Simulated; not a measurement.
**RaTe (CsCl-type structure)**

Computed with an electronic-structure code (plane waves, PAW, 600 eV cutoff): PBE, scalar-relativistic, no spin polarisation, Γ-centred 6×6×6 mesh, 0.05 eV Gaussian smearing. The datasets are the program's generated set soft_2.

```yaml
crystal:
  lattice:
    - [4.34546, 0.00000, 0.00000]
    - [0.00000, 4.34546, 0.00000]
    - [0.00000, 0.00000, 4.34546]
  atoms:
    - { symbol: Ra, position: [0.00000, 0.00000, 0.00000] }
    - { symbol: Te, position: [0.50000, 0.50000, 0.50000] }
```

This is a trial structure: the heavier alkaline earths' oxides and chalcogenides take the rock-salt structure.

The run above is the reference. The same cell was run again with other input settings; several of them aren't fit for production, so the rows show the settings' effect and aren't properties of the material.

```tsv
keys changed	outcome	ΔE (meV/atom)	P (GPa)	gap on the mesh (eV)	cell moment (μB)	largest force component (eV/Å)	SCF iterations	rough core-seconds	new warnings
none (reference)	converged	0.0	0.0	1.15	–	0.000	–	–	–
scf.occupations.width: 0.05 → null; scf.occupations.method: "gaussian" → "tetrahedron_uncorrected"; kpoints.mp_grid.grid: [6, 6, 6] → [4, 4, 4]	converged	14.7	0.1	1.14	–	0.000	8	3	band table not solved further
hamiltonian.xc: "pbe" → "lda"	converged	–	-2.8	1.00	–	0.000	7	4	–
scf.eigensolver.kind: "davidson"; basis.precision: "f64"	converged	0.0	0.0	1.16	–	0.000	8	6	–
scf.algorithm: "density_mixing"	converged	0.0	0.0	1.16	–	0.000	7	3	–
scf.initial_density.chi_scale: 0.1; scf.occupations.method: "gaussian" → "methfessel_paxton"; scf.occupations.width: 0.05 → 0.025; accuracy: "medium"	converged	0.0	0.0	1.16	–	0.000	7	5	–
scf.n_extra_bands: 1; kpoints.mp_grid.grid: [6, 6, 6] → [4, 4, 4]	converged	14.7	0.1	1.14	–	0.000	8	2.2	–
```

ΔE is the energy with the smearing extrapolated to zero. It is left out where the change alters the Hamiltonian or the spin treatment. The varied runs start from atomic densities (corrected by the program's trained start where that serves), with the default search for lower states unless a row changes it.

What happens with these changes: scf.occupations.method: "gaussian" → "methfessel_paxton"; scf.occupations.width: 0.05 → 0.15?

outcome converged, ΔE (meV/atom) 0.0, P (GPa) 0.0, gap on the mesh (eV) 1.16, largest force component (eV/Å) 0.000, SCF iterations 8, rough core-seconds 4.

Changing scf.algorithm only steers the path to self-consistency, so the energy stays within 0.5 meV/atom.

2 further runs (cut off, refused for memory, with changed atoms or starts, or in doubt) are left out.

Of the reference: Semilocal functionals underestimate band gaps, commonly by a third or more. These numbers lack spin–orbit coupling.

Hardware used for the timed runs behind this: 2 threads of Arm Neoverse V2. The hosts were shared, and the program was a development build.
